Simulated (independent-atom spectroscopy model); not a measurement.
Simulated ion backscattering from a thin film (Rutherford cross sections with L'Ecuyer screening, mean atomic weights, no energy loss or resonances); ideal resolution, and atoms about as light as the ion give no peak. Conditions: 2.3 MeV ⁴He ions, scattering angle 160°.

Question: Which composition gives this spectrum?

```tsv
energy (keV)	relative intensity
853	4.0
1662	100.0
```

In this model the signal per atom, relative to the largest, is 0.119 for the peak at 853, 1.00 for the peak at 1662.

A. Ti₄O₅
B. Ti₃O
C. Ti₅O₉
D. Ti₂O₃

Answer: B. Assignments: 853 O, 1662 Ti. Intensity over signal per atom gives O 4.0/0.119 ≈ 33, Ti 100.0/1.00 ≈ 100, in the ratio 1 : 3.
